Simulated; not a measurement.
ScBRh₃ (cubic perovskite, space group No. 221) at seven volumes, the unnamed program at the PBE level (PAW), scaled uniformly. One row is withheld.

```json
[
 {"V (Å³/atom)": "12.705", "P (GPa)": "23.07"},
 {"V (Å³/atom)": "13.124", "P (GPa)": "14.06"},
 {"V (Å³/atom)": "13.543", "P (GPa)": "6.44"},
 {"V (Å³/atom)": "13.962", "P (GPa)": "0.00"},
 {"V (Å³/atom)": "14.381", "P (GPa)": "?"},
 {"V (Å³/atom)": "14.800", "P (GPa)": "-10.05"},
 {"V (Å³/atom)": "15.219", "P (GPa)": "-13.94"}
]
```

Question: Fit the shown pressures and predict the withheld one.

Answer: P = (3/2)B₀(x^(7/2) − x^(5/2))[1 + (3/4)(B′ − 4)(x − 1)] with x = (V₀/V)^(2/3). Least squares on the six rows gives V₀ = 13.962 Å³/atom, B₀ = 197 GPa, B′ = 4.57. At V = 14.381, x = 0.9805 and P = -5.44 GPa. The run itself gave -5.45 GPa.

Space group Pm-3m (cubic perovskite). The first step of the workflow began from a Materials Project structure, measured or hypothetical; the Crystallography Open Database files this formula in space group No. 221, but the cells were not matched. Its standing as an ambient phase is unchecked. The cell was relaxed with PBE under the symmetry of its start; of distortions, only those at the zone centre were tested. The run is not spin-polarised.

Potentials: the later of the program's two PAW sets.
